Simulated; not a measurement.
Relaxed-ion elastic tensor of TiSe2 (CdI2 type, space group No. 164) in GPa (Voigt order), the unnamed program at the r²SCAN+D4 level (PAW); density 5.10 g/cm³, 22.33 Å³ per atom.

```
      1     2     3     4     5     6
-  ----  ----  ----  ----  ----  ----
1   116  25.5  11.1  -3.3   0.0   0.0
2  25.5   116  11.1   3.3   0.0   0.0
3  11.1  11.1  30.2   0.0   0.0   0.0
4  -3.3   3.3   0.0  11.2   0.0   0.0
5   0.0   0.0   0.0   0.0  11.2  -3.3
6   0.0   0.0   0.0   0.0  -3.3  45.2
```

Task: Is the crystal mechanically stable?

Result: Yes: the smallest eigenvalue of C is 10.9 GPa.

Task: Work out the Voigt, Reuss and Hill averages.

Result: K_V = 39.7, K_R = 25.6, K_H = 32.7; G_V = 27.8, G_R = 17.5, G_H = 22.6 GPa.

Task: Give Young's modulus, Poisson's ratio, Pugh's ratio and the universal anisotropy index.

Result: E = 9KG/(3K + G) = 55.1 GPa; ν = 0.22; K/G = 1.44 (brittle by the Pugh limit of 1.75); A_U = 5G_V/G_R + K_V/K_R − 6 = 3.51.

Task: Estimate the sound speeds and the Debye temperature.

Result: v_l = √((K + 4G/3)/ρ) = 3510 m/s, v_t = √(G/ρ) = 2110 m/s, mean 2330 m/s; Θ = (h/k)(3n/4πV)^(1/3) v_m = 246 K.

Task: How much does each axis shrink under pressure?

Result: Linear compressibilities β_i = Σ_j S_ij (j = 1 to 3): x 4.7, y 4.7, z 30 per TPa.

Space group P-3m1 (CdI2 type). Symmetry was held in the r²SCAN+D4 relaxation; of distortions, only those at the zone centre were tested. No spin polarisation was allowed. As this level gives no gap, shear constants depend on the k-mesh and smearing (Fermi–Dirac, 0.1 eV here).

Potentials: the later of the program's two PAW sets.
